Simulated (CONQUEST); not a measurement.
CONQUEST run on ZnS (I-4m2, 8 atoms in the cell; from Materials Project mp-10695, changed as shown): self-consistent single point.

Computed with PBE, numerical atomic orbitals double-zeta with polarisation (the shipped basis), PseudoDojo norm-conserving potentials made for PBE (CONQUEST).

The change in words: lattice vector b scaled by 1.01. Reference geometry (F-43m):
```xyz
8
Lattice="5.3141 0.0000 0.0000 0.0000 5.3141 0.0000 0.0000 0.0000 5.3141" Properties=species:S:1:pos:R:3 pbc="T T T"
Zn     0.0000     0.0000     0.0000
Zn     0.0000     2.6571     2.6571
Zn     2.6571     0.0000     2.6571
Zn     2.6571     2.6571     0.0000
S      1.3285     1.3285     3.9856
S      1.3285     3.9856     1.3285
S      3.9856     1.3285     1.3285
S      3.9856     3.9856     3.9856
```

Reference input (self-consistent single point, DFT, PBE, numerical atomic orbitals double-zeta with polarisation (the shipped basis), PseudoDojo norm-conserving potentials made for PBE): basis = DZP; Diag.MPMeshX, Y, Z = 5 5 5; potentials = PseudoDojo norm-conserving PBE; Grid.GridCutoff = 140 Ha; DM.SolutionMethod = diagon; Diag.kT = 0.0001 Ha; Diag.GammaCentred = true; minE.SCTolerance = 1.0e-06; SC.MaxIters = 100; SC.LinearMixingFactor = 0.3; AtomMove.TypeOfRun = static. This run's input differs from it in these lines:

```diff
@@ -31,3 +31,3 @@
     10.042197378      0.000000000      0.000000000
-     0.000000000     10.042197378      0.000000000
+     0.000000000     10.142619314      0.000000000
      0.000000000      0.000000000     10.042197378
```

Output, abridged:

```
    new_SC_potl: Starting.  Tolerance:  0.10000E-05

    PulayMixSC: Starting Pulay mixing, A_up =  0.300 A_dn =  0.300
    PulayMixSC: Spin non-polarised calculation.
          Harris-Foulkes Energy            :      -880.521598371246569 Ha
          (TS=0 as O(N) or entropic contribution is negligible)
          DFT Total Energy                 :      -880.350092709985802 Ha
          Total number of electrons        :       104.000000000003652
    PulayMixSC: Pulay iteration     1 residual:              0.15785E-02
          Harris-Foulkes Energy            :      -880.454827578320760 Ha
   [... lines left out ...]
          (TS=0 as O(N) or entropic contribution is negligible)
          DFT Total Energy                 :      -880.447645376116270 Ha
          Total number of electrons        :       104.000060867568763
    PulayMixSC: Pulay iteration     7 residual:              0.14136E-05
          Harris-Foulkes Energy            :      -880.447645410457540 Ha
          (TS=0 as O(N) or entropic contribution is negligible)
          DFT Total Energy                 :      -880.447645410464929 Ha
          Total number of electrons        :       104.000060881538090
    PulayMixSC: Pulay iteration     8 residual:              0.49905E-07
    PulayMixSC: Reached SCF tolerance of  0.49905E-07 after      8 iterations
      | Number of electrons      =       104.000061
      |* band energy as 2Tr[K.H] =      -142.443480139745702 Ha
      |  screened ion-ion energy =      -753.906860793463125 Ha
      |  Ha correction           =         5.001819783920429 Ha
      |  XC correction           =        10.900875619845346 Ha
      |* Harris-Foulkes energy   =      -880.447645410457540 Ha
      |* DFT total energy        =      -880.447645410464929 Ha
      |  estimated accuracy      =         0.000000000007390 Ha

    force: Forces on atoms (Ha/a0)
    force:  Atom   X              Y              Z
    force:     1  -0.0000000000   0.0000000000   0.0000000000
   [... zero for the other atoms too ...]

    force: Maximum force :        0.00000000(Ha/a0) on atom         4 in z direction
    force: Force Residual:        0.00000000 Ha/a0
    force: Total stress:         -7.62345787     0.00000000     0.00000000 GPa
                             0.00000000    -7.39093067     0.00000000
                             0.00000000     0.00000000    -7.62345787
    force: Average pressure:      7.54594881 GPa

    force: Finished force
    get_E_and_F: Change in energy during last step of electronic optimisation:  0.39547E-07
```

The run converged in 8 iterations. CONQUEST prints the stress tensor with tension positive. Against the reference run the free energy goes down by 9.3 meV/atom and the pressure goes from 8.41 to 7.55 GPa.

The program uses no crystal symmetry, so grid and mesh can part values that symmetry would make equal. The atom-centred basis is finite, which shifts total energies and pressures against plane waves. The structure comes from a collection of computed structures, made at another level of theory; the collection holds predicted forms beside known ones. Its lattice was then scaled.

Cost on one core: about 60 core-seconds (a rough figure).
